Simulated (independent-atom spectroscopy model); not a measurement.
Model calculation of the specular X-ray reflectivity by Parratt recursion with Névot-Croce roughness and Henke factors; no beam divergence or background; θ is the grazing angle of incidence, not 2θ. Photon energy 10000 eV (λ = 1.2398 Å).

Q: A film of Pt lies on SiC (density 3.21 g/cm³, roughness 0.32 nm). What thickness, density and surface roughness give this curve?

(θ (°), log₁₀ R): (0.100, -0.02), (0.150, -0.02), (0.200, -0.03), (0.250, -0.05), (0.300, -0.07), (0.350, -0.11), (0.400, -0.17), (0.450, -0.31), (0.500, -0.58), (0.550, -1.15), (0.600, -2.45), (0.650, -2.23), (0.700, -1.78), (0.750, -1.75), (0.800, -1.91), (0.850, -2.25), (0.900, -2.83), (0.950, -3.78), (1.000, -3.29), (1.050, -2.92), (1.100, -2.83), (1.150, -2.89), (1.200, -3.07), (1.250, -3.36), (1.300, -3.70), (1.350, -3.88), (1.400, -3.81), (1.450, -3.72), (1.500, -3.70), (1.550, -3.77), (1.600, -3.89), (1.650, -4.05), (1.700, -4.20), (1.750, -4.30), (1.800, -4.34), (1.850, -4.36), (1.900, -4.40), (1.950, -4.46), (2.000, -4.55), (2.050, -4.64), (2.100, -4.73), (2.150, -4.81), (2.200, -4.87), (2.250, -4.93), (2.300, -4.99), (2.350, -5.06), (2.400, -5.13), (2.450, -5.20), (2.500, -5.28), (2.550, -5.35), (2.600, -5.42), (2.650, -5.49), (2.700, -5.55), (2.750, -5.62), (2.800, -5.69), (2.850, -5.76), (2.900, -5.83), (2.950, -5.90), (3.000, -5.97), (3.050, -6.04)

A: The curve was made with thickness 8.39 nm, density 19.91 g/cm³ and roughness 0.82 nm. In a fit the fringe spacing fixes the thickness, the fringe contrast, and the critical angle where the film's is the higher one, the density, and the decay at high angle the roughness. Three successive clear minima on this grid, from 0.6° to 1.35°, give λ/(2Δsin θ) ≈ 9.5 nm without a refraction correction.
